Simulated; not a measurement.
Gd (hcp (Mg type), P6_3/mmc) at seven volumes, r²SCAN (plane waves, PAW), shape and atoms relaxed at each. One row is withheld.

```csv
V (Å³/atom),P (GPa)
30.849,4.07
31.866,?
32.883,1.20
33.900,0.00
34.917,-1.07
35.934,-2.02
36.951,-2.87
```

Fit the shown pressures and predict the withheld one.

P = (3/2)B₀(x^(7/2) − x^(5/2))[1 + (3/4)(B′ − 4)(x − 1)] with x = (V₀/V)^(2/3). Least squares on the six rows gives V₀ = 33.900 Å³/atom, B₀ = 37.8 GPa, B′ = 2.89. At V = 31.866, x = 1.0421 and P = 2.55 GPa. The run itself gave 2.55 GPa.

Symmetry was held in the r²SCAN relaxation. Spin order of the final state: ferromagnetic, chosen from 5 collinear starts compared on coarse meshes (ties went to the first, and starts can fall back to one state), not a proven ground state. Textbook magnetic order: ferromagnetic. Caveat: open 4f shells can settle in a state that is not the lowest. Other orbital occupations within this spin state were not tried. No Hubbard U is applied. Spin–orbit coupling is left out wherever it is not named.

Potentials: the later of the program's two PAW sets.
